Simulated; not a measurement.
Data:

AlTi4S8:
```cif
data_AlS8Ti4
_chemical_formula_sum 'S8 Ti4 Al1'
_space_group_name_H-M_alt 'P-3m1'
_space_group_IT_number 164
_space_group_name_Hall '-P 3 2"'
_cell_length_a 6.70029
_cell_length_b 6.70029
_cell_length_c 5.70810
_cell_angle_alpha 90.000
_cell_angle_beta 90.000
_cell_angle_gamma 120.000
loop_
_atom_site_label
_atom_site_type_symbol
_atom_site_symmetry_multiplicity
_atom_site_Wyckoff_symbol
_atom_site_fract_x
_atom_site_fract_y
_atom_site_fract_z
_atom_site_occupancy
S1 S 6 i 0.16844 0.33687 0.26181 1
S2 S 2 d 0.66667 0.33333 0.24784 1
Ti1 Ti 1 a 0.00000 0.00000 0.00000 1
Ti2 Ti 3 e 0.00000 0.50000 0.00000 1
Al1 Al 1 b 0.00000 0.00000 0.50000 1
```

This is the PBE+D3(BJ)-relaxed structure.

All from the unnamed program at the PBE+D3(BJ) level (PAW), unless another level is named. Estimate the electronic character.

metallic (no gap).

Predict the density of states at the Fermi level.

0.52 states/eV per atom (mean over ±0.08 eV).

Give the formation energy from the elements (no fitted shifts).

-1.37 eV/atom.

A made-up cell: these elements were put on the sites of a structure type; neither database checked (COD, Materials Project) lists it. Whether it is the stable phase at ambient conditions was not checked. The PBE+D3(BJ) relaxation kept the symmetry of its start; whether a distortion lowers the energy is not shown. No spin polarisation was allowed. With an odd number of electrons in the cell and no spin polarisation, the count alone makes it a metal. The references are the lowest solids computed at this level, not always the standard phases.

Potentials: the later of the program's two PAW sets.
